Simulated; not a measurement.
With r²SCAN (plane waves, PAW), Ge in the cubic phase (Fd-3m; Ge on 8b, Ge on 32e, Ge on 96g) relaxes to a = 15.245 Å. Ge on 8b has 4 nearest neighbours from 2.43 Å (tetrahedral); Ge on 32e has 4 nearest neighbours from 2.43 Å (tetrahedral); Ge on 96g has 4 nearest neighbours from 2.45 Å (tetrahedral).

The Kohn–Sham gap is 1.07 eV (direct). The valence maximum lies at L and the conduction minimum at L (4 equivalent valleys). The screened hybrid HSE06 puts the gap at 1.43 eV. Electrons at the band edge weigh 0.18, 0.18, 0.21 mₑ (principal values). The hole mass is 0.26, 0.26, 2.2 mₑ (principal values).

An equation-of-state fit gives a bulk modulus of 62.2 GPa. The relaxed-ion elastic constants in GPa are C11 = 121, C12 = 33.1, C44 = 43.3. The elastic constants imply a Debye temperature near 340 K.

The workflow started from a Materials Project entry (that database holds measured and hypothetical structures alike). Its sites differ from those of the usual phase in this space group: another stacking or structure type. The cell was relaxed with r²SCAN under the symmetry of its start; its stability against distortions is not shown here. Spin–orbit coupling is left out wherever it is not named.

Potentials: the earlier of the program's two PAW sets. The files were generated under PBE; for other functionals the program regenerates the frozen cores, and for LDA and PBEsol the local potential too.
